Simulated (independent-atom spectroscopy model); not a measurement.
**Ion backscattering of Te₂Au**

Material: Te₂Au, density 9.356 g/cm³ (from a cell in the Crystallography Open Database). Calculated for a thin film: kinematic factor at the mean atomic weight, Rutherford cross section in the laboratory frame with L'Ecuyer screening, area = atoms × cross section. Energy loss, isotope splitting and nuclear resonances are left out, resolution is ideal, and atoms about as light as the ion give no peak.

Input settings:

```yaml
task: "rbs"
elements: ["Te", "Au"]
counts: [2, 1]
density: 9.356   # g/cm^3
ion: "Li"
ion_energy: 3.0   # MeV
scattering_angle: 165   # deg
```

Conditions: 3 MeV ⁷Li ions, scattering angle 165°.

```
energy (keV)  assignment  relative intensity  kinematic factor  cross section (b/sr)
        2416          Te                87.0            0.8054                  3.57
        2608          Au               100.0            0.8693                  8.21
```

Q: How do the shares of the listed intensity compare with the atomic fractions?

A: Au: 53.5 % of the intensity, 33.3 % of the atoms; Te: 46.5 % of the intensity, 66.7 % of the atoms. The Rutherford cross section grows roughly as Z².
